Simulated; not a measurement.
Property card for SnSe

SnSe:
```yaml
crystal:
  lattice:
    - [1.98540, -5.91153, 0.00000]
    - [1.98540, 5.91153, 0.00000]
    - [0.00000, 0.00000, 6.15068]
  atoms:
    - { symbol: Sn, position: [0.16626, 0.83374, 0.25000] }
    - { symbol: Sn, position: [0.83374, 0.16626, 0.75000] }
    - { symbol: Se, position: [0.82668, 0.17332, 0.25000] }
    - { symbol: Se, position: [0.17332, 0.82668, 0.75000] }
```

Space group Cmcm (No. 63); conventional cell a = 3.9708 Å, b = 11.8231 Å, c = 6.1507 Å, α = β = γ = 90.00°.

Method: PBE (plane waves, PAW). Structure relaxed to zero pressure with the same functional. Other levels are named where they apply.

Cell and energy:

* **Volume per atom**: 36.09 Å³
* **Density**: 4.55 g/cm³
* **Formation energy from the elements (no fitted shifts)**: -0.37 eV/atom

Electronic structure:

* **Band gap**: 0.82 eV (indirect)
* **Valence-band maximum**: on the Y–C0 line, 31 % of the way from Y (k = 0.432, 0.432, 0.000 in fractions of the reciprocal vectors)
* **Conduction-band minimum**: on the Σ0–Γ line, 34 % of the way from Σ0 (k = 0.182, 0.182, 0.000 in fractions of the reciprocal vectors) (2 equivalent valleys)
* **Smallest direct gap on the standard path**: 1.13 eV
* **Electron effective mass**: 0.34, 0.37, 1.5 mₑ (principal values)
* **Hole effective mass**: 0.44, 0.62, 1.6 mₑ (principal values)

This is a known high-temperature phase of the composition, computed here at zero pressure and temperature. The PBE relaxation kept the symmetry of its start; whether a distortion lowers the energy is not shown. A crystal of weakly bound layers computed without a dispersion correction: the cell and the soft elastic constants depend strongly on that. The references are the lowest solids computed at this level, not always the standard phases. Spin–orbit coupling is left out wherever it is not named.

Potentials: the later of the program's two PAW sets.
